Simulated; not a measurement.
Task: AlRu (CsCl type, space group No. 221) is relaxed with plane-wave PAW PBEsol. What lattice parameters of the conventional cell result?

Result: a = 2.976 Å.

Space group Pm-3m (CsCl type). The cell was relaxed with PBEsol under the symmetry of its start. No spin polarisation was allowed.

Potentials: the earlier of the program's two PAW sets. The files were generated under PBE; for other functionals the program regenerates the frozen cores, and for LDA and PBEsol the local potential too.
